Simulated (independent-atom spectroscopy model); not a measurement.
Simulated for a thin specimen: atoms × partial cross section (first Born approximation, Dirac-Hartree-Slater continuum), single scattering, no white lines or giant resonances. Listed are K, p, d and f edges from 35 to 3200 eV; where a pair is split by more than 0.35 of the window only the lower edge is given, and overlap of windows is ignored. Conditions: 100 keV beam, collection semi-angle 50 mrad, window 100 eV.

Problem. Every element of the compound shows at least one peak. Which elements are present, and in what ratio?

```
edge (eV)  relative intensity
      100               100.0
      226                60.3
      401                13.2
     1116                 6.0
     1735                 3.6
     2194                0.77
```

In this model the signal per atom, relative to the largest, is 1.00 for the peak at 100, 0.362 for the peak at 226.

Solution. Ta₅Ga₃. Assignments: 100 Ga M2,3, 226 Ta N4,5, 401 Ta N3, 1116 Ga L2,3, 1735 Ta M5, 2194 Ta M3. Intensity over signal per atom gives Ga 100.0/1.00 ≈ 100, Ta 60.3/0.362 ≈ 170, in the ratio 3 : 5.
